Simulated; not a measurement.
Relaxed-ion elastic tensor of Hf$_{3}$N$_{4}$ in space group I-43d (No. 220; Hf on 12a, N on 16c) in GPa (Voigt order), PBE in a plane-wave PAW code; density 12.86 g/cm³, 10.91 Å³ per atom.

```json
[
 {"": "1", "1": "383", "2": "120", "3": "120", "4": "0.0", "5": "0.0", "6": "0.0"},
 {"": "2", "1": "120", "2": "383", "3": "120", "4": "0.0", "5": "0.0", "6": "0.0"},
 {"": "3", "1": "120", "2": "120", "3": "383", "4": "0.0", "5": "0.0", "6": "0.0"},
 {"": "4", "1": "0.0", "2": "0.0", "3": "0.0", "4": "108", "5": "0.0", "6": "0.0"},
 {"": "5", "1": "0.0", "2": "0.0", "3": "0.0", "4": "0.0", "5": "108", "6": "0.0"},
 {"": "6", "1": "0.0", "2": "0.0", "3": "0.0", "4": "0.0", "5": "0.0", "6": "108"}
]
```

Q: Is the crystal mechanically stable?

A: Yes: the smallest eigenvalue of C is 108 GPa.

Q: Work out the Voigt, Reuss and Hill averages.

A: K_V = 208, K_R = 208, K_H = 208; G_V = 117, G_R = 116, G_H = 117 GPa.

Q: Give Young's modulus, Poisson's ratio, Pugh's ratio and the universal anisotropy index.

A: E = 9KG/(3K + G) = 295 GPa; ν = 0.26; K/G = 1.78 (near the Pugh limit of 1.75, no verdict); A_U = 5G_V/G_R + K_V/K_R − 6 = 0.05.

Q: Estimate the sound speeds and the Debye temperature.

A: v_l = √((K + 4G/3)/ρ) = 5320 m/s, v_t = √(G/ρ) = 3020 m/s, mean 3350 m/s; Θ = (h/k)(3n/4πV)^(1/3) v_m = 450 K.

Q: Give the Zener ratio and Young's modulus along [100], [110] and [111].

A: A = 2C44/(C11 − C12) = 0.82; 1/E = S11 − 2(S11 − S12 − S44/2)Γ with Γ = 0, 1/4, 1/3 gives 326, 287, 276 GPa.

Symmetry was held in the PBE relaxation. The run is not spin-polarised. Scalar-relativistic: spin–orbit coupling is off unless named, which matters more the heavier the elements.

Potentials: the later of the program's two PAW sets.
